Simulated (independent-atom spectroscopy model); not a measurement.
**V₂Pb₃O₈: microprobe k-ratios**

Material: V₂Pb₃O₈, density 6.684 g/cm³ (from a cell in the Crystallography Open Database). k-ratios are calculated against notional pure-element standards by Monte Carlo with 8000 tracks; absorption is included, secondary fluorescence is not, and H to Be give no line. Absorption of lines under 1 keV comes from tables that are poor there, so their k-ratios are uncertain by tens of per cent; lines near an edge of the matrix are ill-defined too.

Input settings:

```yaml
task: "epma"
elements: ["V", "Pb", "O"]
counts: [2, 3, 8]
density: 6.684   # g/cm^3
beam_energy: 10.0   # keV
take_off_angle: 40   # deg
```

Beam 10 keV at normal incidence, take-off angle 40°.

```csv
line,mass share (%),k-ratio,k / mass fraction,escaping fraction,mean depth (nm)
V Kα,12.0,0.135,1.13,0.94,100
Pb Mα,73.0,0.633,0.87,0.90,130
O Kα,15.0,0.0843,0.56,0.32,160
```

Run: 0.27 s of CPU time on 1 thread of Intel(R) Xeon(R) Processor @ 2.60GHz (shared host), peak memory 0.87 GiB. The time includes the standards where they had not yet been cached.
